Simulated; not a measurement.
Understanding CsCl-type RaSe from first principles

Computed with an electronic-structure code (plane waves, PAW, 600 eV cutoff): PBE, scalar-relativistic, no spin polarisation, 8×8×8 k-mesh, Gaussian smearing of 0.05 eV; PAW files: the program's generated set soft_2.

This is a trial structure: the heavier alkaline earths' oxides and chalcogenides take the rock-salt structure.

The relaxed structure (symmetry read at 0.01 Å). It takes space group Pm-3m (No. 221, cubic). Conventional cell: a = 4.093 Å, b = 4.093 Å, c = 4.093 Å, α = 90.00°, β = 90.00°, γ = 90.00°. Around Ra (site symmetry m-3m) lie 8 Se at 3.54 Å. Se (site symmetry m-3m) has 8 Ra at 3.54 Å as nearest neighbours. (Shells end 15 % past the nearest neighbour.)

Results at this level of theory:

```
Volume                                                : 34.29 Å³/atom
Band gap                                              : 1.71 eV
Smallest direct gap                                   : 1.75 eV
Bader charges                                         : Ra 1.39; Se -1.39 e
Formation energy from the elements (0 K, uncorrected) : -1.76 eV/atom
Bulk modulus (Birch–Murnaghan)                        : 36 GPa
Pressure derivative B0′                               : 4.4
Shear modulus (Hill)                                  : 18.1 GPa
Young's modulus                                       : 47 GPa
Poisson's ratio                                       : 0.29
Elastically stable                                    : yes
```

Task: Should it be a metal or an insulator?

Result: Formal charges Ra²⁺, Se²⁻ balance and leave closed shells on every ion, so a band insulator is expected, and the gap is 1.71 eV.

Shannon's ionic radii give a check on the bond lengths: Ra²⁺ with 8 neighbours 1.48 Å + Se²⁻ 1.98 Å (six-fold value) = 3.46 Å against a computed mean of 3.54 Å. Sums and bonds agree within 3 %, so ion sizes set the bond lengths.

Task: How ionic is it?

Result: Bader charges against formal ones: Ra +1.39 (+2), Se −1.39 (−2). The cations give up 69 % of the formal charge; Bader charges stay under formal ones because the anions' density reaches into the cations' basins.

Task: How stiff is it, in energy terms?

Result: B0·V0 = 36.3 GPa × 34.30 Å³ = 7.77 eV/atom sets the scale: near the minimum ΔE ≈ ½ B0 V0 x², with x = V/V0 − 1, and a pressure of 0.4 GPa squeezes the volume by about 1 %. At the ends of the curve: x = −5.5 % predicts 11.8 meV/atom and the run gives 13.1; x = +10.0 % predicts 38.7 meV/atom and the run gives 32.6. Compression costs more and expansion less than the parabola says, since the crystal stiffens as it shrinks; B0′ measures that.

Task: Which Debye temperature follows from the elastic moduli?

Result: K = 36 GPa and G = 18.1 GPa (Hill). With a density of 7.384 g/cm³ (mean mass 152.5 u, 34.29 Å³/atom), K = 36.3 and G = 18.14 GPa from the unrounded constants, v_l = √((K + 4G/3)/ρ) = 2860 m/s and v_t = √(G/ρ) = 1570 m/s. The mean [(1/v_l³ + 2/v_t³)/3]^(−1/3) is 1750 m/s, and θ_D = (ħ/k_B)(6π²/V)^(1/3) v_m ≈ 160 K, with V the volume an atom.

Semilocal functionals underestimate band gaps, commonly by a third or more. For elements this heavy, spin–orbit coupling would shift levels and gaps; it isn't included here.

Wall-clock times with 2 atoms in the input, where recorded: PBE single point (8 runs), 4.7 to 25 s each; PBE elastic-constant run, 51 s. They ran on 2 threads (processor not recorded). Each time covers all that its run computed. The program was a development build.
